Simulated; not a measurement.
# Property card for MgO

MgO:
```yaml
crystal:
  lattice:
    - [1.48145, 0.85531, 19.76162]
    - [-1.48145, 0.85531, 19.76162]
    - [0.00000, -1.71063, 19.76162]
  atoms:
    - { symbol: Mg, position: [0.37563, 0.37563, 0.37563] }
    - { symbol: Mg, position: [0.62437, 0.62437, 0.62437] }
    - { symbol: Mg, position: [0.79230, 0.79230, 0.79230] }
    - { symbol: Mg, position: [0.20770, 0.20770, 0.20770] }
    - { symbol: Mg, position: [0.91539, 0.91539, 0.91539] }
    - { symbol: Mg, position: [0.08461, 0.08461, 0.08461] }
    - { symbol: Mg, position: [0.50000, 0.50000, 0.50000] }
    - { symbol: Mg, position: [0.00000, 0.00000, 0.00000] }
    - { symbol: O, position: [0.14615, 0.14615, 0.14615] }
    - { symbol: O, position: [0.85385, 0.85385, 0.85385] }
    - { symbol: O, position: [0.43846, 0.43846, 0.43846] }
    - { symbol: O, position: [0.56154, 0.56154, 0.56154] }
    - { symbol: O, position: [0.31288, 0.31288, 0.31288] }
    - { symbol: O, position: [0.68712, 0.68712, 0.68712] }
    - { symbol: O, position: [0.26918, 0.26918, 0.26918] }
    - { symbol: O, position: [0.73082, 0.73082, 0.73082] }
```

Space group R-3m (No. 166); conventional cell a = b = 2.963 Å, c = 59.285 Å, α = β = 90.00°, γ = 120.00°.

Method: r²SCAN (plane waves, PAW). The cell and atoms are relaxed at this level. Other levels are named where they apply.

**Cell and energy**

| Item | Result |
|---|---|
| Volume per atom | 9.39 Å³ |
| Density | 3.56 g/cm³ |
| Formation energy from the elements (no fitted shifts) | -2.88 eV/atom |

**Electronic structure**

| Item | Value |
|---|---|
| Band gap | 4.98 eV (smallest direct gap 4.99 eV) |
| Valence-band maximum | on the Γ–S0 line, 11 % of the way from Γ (k = -0.042, 0.000, 0.031) |
| Conduction-band minimum | at Γ |
| Electron effective mass | 0.36, 0.36, 0.71 mₑ (principal values) |
| Weight of the conduction-edge state by species (Voronoi cells) | Mg 53 %, O 47 % |
| Weight of the valence-edge state by species (Voronoi cells) | O 94 %, Mg 6 % |
| HSE06 gap on the r²SCAN cell | 5.82 eV |

**Mechanics**

| Property | Value |
|---|---|
| Bulk modulus (Birch–Murnaghan fit) | 164 GPa |
| Pressure derivative B′ | 4.1 |

**Charges**

| Quantity | Result |
|---|---|
| Bader charges | Mg +1.74, O -1.74 e |

The first step of the workflow began from a Materials Project structure, measured or hypothetical; the Crystallography Open Database copy checked does not list it. It is not the phase usual at ambient conditions (space group No. 225). Symmetry was held in the r²SCAN relaxation; its stability against distortions is not shown here. The references are the lowest solids computed at this level, not always the standard phases (solids in place of the gases).

Potentials: the earlier of the program's two PAW sets. The files were generated under PBE; for other functionals the program regenerates the frozen cores, and for LDA and PBEsol the local potential too.
